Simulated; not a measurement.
GeTe:
```yaml
crystal:
  lattice:
    - [2.09363, 1.20876, 3.69112]
    - [-2.09363, 1.20876, 3.69112]
    - [0.00000, -2.41752, 3.69112]
  atoms:
    - { symbol: Ge, position: [0.23163, 0.23163, 0.23163] }
    - { symbol: Te, position: [0.76837, 0.76837, 0.76837] }
```

Relaxed with r²SCAN. Special points in fractions of this cell's reciprocal vectors: Γ (0.000, 0.000, 0.000); T (0.500, 0.500, 0.500); H2 (0.762, 0.238, 0.500); H0 (0.500, -0.238, 0.238); L (0.500, 0.000, 0.000); S0 (0.369, -0.369, 0.000); S2 (0.631, 0.000, 0.369); F (0.500, 0.000, 0.500).

**Question.** List the band energies nearest the valence-band maximum at these points for r²SCAN with spin–orbit coupling (plane waves, PAW).

**Answer.** In eV from the valence-band maximum; about four levels below and three above (degenerate sets whole), none deeper than 8.9 eV; points with the same levels are listed once.

| k | below | above |
|---|---|---|
| Γ | -1.87 -1.87 -1.75 -1.75 | 2.38 2.38 3.08 3.08 |
| T | -1.47 -1.47 -0.35 -0.35 | 0.78 0.78 0.95 0.95 |
| H2 | -4.94 -4.75 -1.08 -0.97 | 1.34 1.34 5.17 |
| L | -2.08 -2.08 -0.36 -0.36 | 0.48 0.48 0.79 0.79 |
| S0 | -3.52 -3.27 -2.84 -2.65 | 2.93 3.26 3.52 |
| F | -3.93 -3.93 -3.57 -3.57 | 2.20 2.20 5.23 5.23 |

Space group R3m. The cell was relaxed with r²SCAN under the symmetry of its start; of distortions, only those at the zone centre were tested.

Potentials: the later of the program's two PAW sets.
